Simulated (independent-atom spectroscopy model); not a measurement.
Dy₃Ni: photoelectron survey

Material: Dy₃Ni, density 8.781 g/cm³ (from a cell in the Crystallography Open Database). Simulated without chemical shifts from Dirac-Slater cross sections, dipole angular factors and TPP-2M paths; analyser transmission is flat. The TPP-2M gap parameter is set to 0, which shortens the paths if the solid is an insulator. At this photon energy non-dipole terms are ignored and TPP-2M is extrapolated. Listed are full shells bound by more than 14 eV, with kinetic energy above 150 eV and area above 1 % of the strongest (a doublet is listed only if both partners pass the cuts on binding and kinetic energy, and then whole if its stronger partner passes 1 %); Auger lines and the 2s levels of N, O and F are left out, and shallow levels are bands in real solids.

Input settings:

```yaml
task: "xps"
elements: ["Dy", "Ni"]
counts: [3, 1]
density: 8.781   # g/cm^3
photon_energy: 9251.7   # eV
source_analyser_angle: 90   # deg
valence_electrons: 37
tpp_gap_parameter: 0.0   # eV
```

Conditions: photon energy 9251.7 eV, 90° between source and analyser.

```csv
binding energy (eV),assignment,relative intensity
26.3,Dy 5p,3.2
49.9,Dy 5s,1.8
153.6,Dy 4d,10.0
293.2,Dy 4p3/2,15.2
333.5,Dy 4p1/2,8.9
414.2,Dy 4s,10.3
852.7,Ni 2p3/2,2.4
870.0,Ni 2p1/2,1.3
1008.6,Ni 2s,6.3
1292.0,Dy 3d5/2,26.4
1333.0,Dy 3d3/2,20.1
1676.0,Dy 3p3/2,61.5
1842.0,Dy 3p1/2,35.0
2047.0,Dy 3s,35.2
7790.0,Dy 2p3/2,100.0
8333.0,Ni 1s,15.2
8581.0,Dy 2p1/2,32.3
9046.0,Dy 2s,10.3
```

Problem. How do the shares of the listed intensity compare with the atomic fractions?

Solution. Dy: 93.6 % of the intensity, 75.0 % of the atoms; Ni: 6.4 % of the intensity, 25.0 % of the atoms. Subshell cross sections and mean free paths differ from peak to peak.
